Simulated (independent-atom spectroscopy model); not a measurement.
**Angle-resolved photoemission from 5.6 nm AlN on Al₂O₃**

Simulated: angle-resolved photoelectron peak ratio of a uniform film on a substrate, with effective attenuation lengths from TPP-2M inelastic mean free paths (nominal band gaps) corrected for elastic scattering by the single-scattering albedo, Dirac-Hartree-Slater cross sections, magic-angle geometry in the dipole approximation. Angles are from the surface normal. Film AlN (2.9 g/cm³) on Al₂O₃ (3.95 g/cm³), photon energy 9251.7 eV, peaks N 1s (film) and O 1s (substrate).

Attenuation lengths: 14.4 nm for the film peak in the film, 14.2 nm for the substrate peak in the film and 14.2 nm in the substrate.

The ratio is R = R∞·[1 − exp(−d/(L_f cos θ))]/exp(−d/(L_s cos θ)), with L_f and L_s the first two lengths and R∞ = 0.3464 the ratio of the bulk signals, which holds the third.

| emission angle (°) | film/substrate ratio |
| --- | --- |
| 0 | 0.166 |
| 10 | 0.169 |
| 20 | 0.179 |
| 30 | 0.198 |
| 40 | 0.231 |
| 45 | 0.256 |
| 50 | 0.291 |
| 55 | 0.339 |
